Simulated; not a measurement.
MoN:
Space group P6₃/mmc (No. 194); a = b = 2.815 Å, c = 5.607 Å, α = β = 90.00°, γ = 120.00°

| atom | site | symmetry | x | y | z |
|---|---|---|---|---|---|
| Mo | 2a | -3m. | 0.0000 | 0.0000 | 0.0000 |
| N | 2d | -6m2 | 0.6667 | 0.3333 | 0.2500 |

Relaxed with LDA.

Task: Decompose the optical modes at the zone centre into irreducible representations, and say which are infrared and Raman allowed.

Result: Point group 6/mmm: Γ_opt = A2u + B1g + B2u + E1u + E2g + E2u. Infrared: A2u, E1u. Raman: E2g.

Task: Assign frequencies (DFPT, plane-wave PAW LDA).

Result: E2u 165, B2u 335, A2u 405, E1u 488, E2g 541, B1g 651 cm⁻¹.

Subscripts of B labels follow the axes of the standard setting.

Space group P6_3/mmc (NiAs type). The workflow started from a Materials Project entry (that database holds measured and hypothetical structures alike); the Crystallography Open Database copy checked does not list it. COD files the formula under space group No. 186, so this cell is another polymorph or a model. Whether it is the stable phase at ambient conditions was not checked. The cell was relaxed with LDA under the symmetry of its start; of distortions, only those at the zone centre were tested. No spin polarisation was allowed. As this level gives no gap, phonon frequencies hold no LO–TO term and depend on the k-mesh and smearing (Fermi–Dirac, 0.1 eV here).

Potentials: the earlier of the program's two PAW sets. The files were generated under PBE; for other functionals the program regenerates the frozen cores, and for LDA and PBEsol the local potential too.
